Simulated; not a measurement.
GaInZnO$_{4}$ as a free-standing sheet: computed properties

GaInZnO₄:
```yaml
crystal:
  lattice:
    - [3.28364, 0.00000, 0.00000]
    - [-1.64182, 2.84372, 0.00000]
    - [0.00000, 0.00000, 41.00000]
  atoms:
    - { symbol: O, position: [0.00000, 0.00000, 0.58680] }
    - { symbol: Ga, position: [0.33333, 0.66667, 0.42628] }
    - { symbol: O, position: [0.33333, 0.66667, 0.47122] }
    - { symbol: Zn, position: [0.66667, 0.33333, 0.58243] }
    - { symbol: O, position: [0.66667, 0.33333, 0.52591] }
    - { symbol: In, position: [0.00000, 0.00000, 0.50338] }
    - { symbol: O, position: [0.00000, 0.00000, 0.41320] }
```
The layer is periodic in x and y and isolated along z.

Method: plane-wave PAW PBE. Lattice and atoms are relaxed at this level; other levels are named.

### Structure

```
Quantity                                    Result
-------------------------------------  -----------
In-plane lattice                       a = 3.284 Å
Distance between the outermost nuclei       7.12 Å
```

### Electronic structure

```
Item                                                                                          Value
-----------------------------------------  --------------------------------------------------------
Electronic character                                                                       metallic
Work function                              6.21 from the upper, 4.20 eV from the lower vacuum level
Step of the vacuum level across the layer                                                   2.01 eV
Gap with spin–orbit coupling                                                                   none
```

Space group P3m1 (InGaZnO4 single slab-type). The layer was typed in or built on a layer type; whether it exists free-standing was not checked. Symmetry was held in the PBE relaxation; its stability against distortions is not shown here. Scalar-relativistic: spin–orbit coupling is off unless named, which matters more the heavier the elements.

Potentials: the later of the program's two PAW sets.
